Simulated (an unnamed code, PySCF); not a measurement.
A molecule has these computed properties:

| Item | Value |
|---|---|
| mean static polarisability (CAM-B3LYP/def2-TZVPD, PySCF; gas phase, geometry B3LYP-D3(BJ)/def2-TZVPD) | 36.2 bohr³ |
| orbital gap (r2SCAN/def2-TZVPD, PySCF; gas phase, geometry PBE0-D3(BJ)/def2-TZVPD) | 5.63 eV |
| dipole moment (PBE/def2-TZVPD, PySCF; gas phase, geometry PBE0-D3(BJ)/def2-TZVPD) | 0.41 D |
| highest occupied level (CAM-B3LYP/def2-TZVPD, PySCF; gas phase, geometry B3LYP-D3(BJ)/def2-TZVPD) | -9.24 eV |
| orbital gap (PBE/def2-TZVPD, PySCF; gas phase, geometry B3LYP-D3(BJ)/def2-TZVPD) | 4.97 eV |
| highest occupied level (PBE/def2-TZVPD, PySCF; gas phase, geometry PBE0-D3(BJ)/def2-TZVPD) | -6.79 eV |
| atomisation energy De (CCSD(T)/CBS(def2-TZVPPD,def2-QZVPPD), the unnamed code; geometry B3LYP-D3(BJ)/def2-TZVP (unnamed code). Frozen core, no spin-orbit coupling) | 79.7 kcal/mol |
| orbital gap (PBE/def2-TZVPD, PySCF; gas phase, geometry PBE0-D3(BJ)/def2-TZVPD) | 5.00 eV |
| dipole moment (CAM-B3LYP/def2-TZVPD, PySCF; gas phase, geometry B3LYP-D3(BJ)/def2-TZVPD) | 0.45 D |

To which candidate do these values belong?
A. H2BI (SMILES BI)
B. HI (SMILES I)
C. BI2+ cation (SMILES I[B+]I)
D. CHI2+ cation (SMILES I[CH+]I)

B, HI (SMILES I). The others differ: BI2+ cation (SMILES I[B+]I) has highest occupied level -12.65 eV (PBE/def2-TZVPD, PySCF; gas phase, geometry B3LYP-D3(BJ)/def2-TZVP) and orbital gap 4.54 eV (r2SCAN/def2-TZVPD, PySCF; gas phase, geometry ωB97X-D3(BJ)/def2-TZVP); H2BI (SMILES BI) has mean static polarisability 50.3 bohr³ (CAM-B3LYP/def2-TZVPD, PySCF; gas phase, geometry B3LYP-D3(BJ)/def2-TZVP) and dipole moment 0.55 D (CAM-B3LYP/def2-TZVPD, PySCF; gas phase, geometry B3LYP-D3(BJ)/def2-TZVP); CHI2+ cation (SMILES I[CH+]I) has mean static polarisability 77.2 bohr³ (CAM-B3LYP/def2-TZVPD, PySCF; gas phase, geometry PBE-D3(BJ)/def2-SVP) and highest occupied level -12.14 eV (PBE/def2-TZVPD, PySCF; gas phase, geometry PBE-D3(BJ)/def2-SVP).

The unnamed code is a first-principles code.
